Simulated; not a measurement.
Method: r2SCAN, no spin polarisation; PAW, plane waves to 500 eV, 8×8×8 Γ-centred mesh, fermi-dirac occupations (width 0.1 eV), atoms fixed.

Computed maps in the lattice plane spanned by b (left to right, 5.27 Å, 16 points from zero) and c (bottom to top, 5.27 Å, 16 points from zero), 60° apart, at height 0.625 along a. The fields are smooth PAW ones with compensation charges, not the true ones near nuclei.

Valence density. Digits on a logarithmic scale: 0 up to 0.03 e/Å³, each further digit a factor of 1.6, 9 from 1.3 e/Å³ up:
```
4444444455677655
5544444555555555
7765445677655556
9997555799975557
9999755799997557
9999965699999656
7999975579999755
5799975557999755
4567765555677654
4445555555555544
4444455677655444
4444445799975444
4444445799997544
4444444699999644
4444444579999754
4444444457999754
```

ELF. Ten even steps from '0' (0.05) to '9' (0.73):
```
4321123443111134
2233333223322233
1222442221124421
2332242233212421
4663133136641221
2696213126962131
1366412214663133
2233212421233224
4222112442112224
3332233222332233
1123443111134432
0001342124212431
0000132236632231
0000023236963232
1000013223663223
3100013421242124
```

Question: The cell is LaNi2. Which atoms lie within 0.2 Å of this plane, and where (fractions of b and c)?

Answer: Ni at (0.62, 0.62), Ni at (0.62, 0.12), Ni at (0.12, 0.62). The whole cell:
```
CELL_PARAMETERS angstrom
0.00000 3.72393 3.72393
3.72393 0.00000 3.72393
3.72393 3.72393 0.00000
ATOMIC_POSITIONS crystal
La 0.00000 0.00000 0.00000
La 0.25000 0.25000 0.25000
Ni 0.62500 0.62500 0.62500
Ni 0.12500 0.62500 0.62500
Ni 0.62500 0.62500 0.12500
Ni 0.62500 0.12500 0.62500
```

Origin: a known structure type with other elements, at an estimated volume, so it need not be a known compound. Caveats: no spin polarisation, so a magnetic state may lie lower; f levels without a U or exact exchange are poorly placed.

Cost: the run behind this (6 atoms in its input) took 40 s of wall time on one thread of Intel Xeon 6975P-C (Granite Rapids), with a peak memory of 0.8 GiB. The command was `dft run input.yaml --threads 1 --pin off --max-ram 2560MiB --backend cpu --events-out ev --progress --plain --runs-dir out`. The host was shared, and the program was a development build.
